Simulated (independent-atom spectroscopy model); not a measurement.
Calculated: angle-resolved photoelectron peak ratio of a uniform film on a substrate, with effective attenuation lengths from TPP-2M inelastic mean free paths (nominal band gaps) corrected for elastic scattering by the single-scattering albedo, Dirac-Hartree-Slater cross sections, magic-angle geometry in the dipole approximation. Angles are from the surface normal. Film HfN (13.07 g/cm³) on SiC (3.21 g/cm³), photon energy 1486.7 eV, peaks Hf 4d5/2 (film) and C 1s (substrate).

Attenuation lengths: 1.49 nm for the film peak in the film, 1.42 nm for the substrate peak in the film and 2.32 nm in the substrate.

Problem. The model is R = R∞·[1 − exp(−d/(L_f cos θ))]/exp(−d/(L_s cos θ)), with L_f and L_s the lengths of the film and substrate peaks in the film, and R∞ = 4.865 the ratio of the two bulk signals. How thick is the film?

```
emission angle (°)  film/substrate ratio
                 0                  13.3
                10                  13.7
                20                  15.0
                30                  17.5
                40                  22.6
                45                  26.9
                50                  33.5
                55                  44.5
```

Solution. d = 1.9 nm. At normal emission 1 − exp(−d/L_f) = 0.720 and exp(−d/L_s) = 0.263, which gives R ≈ 13.3.
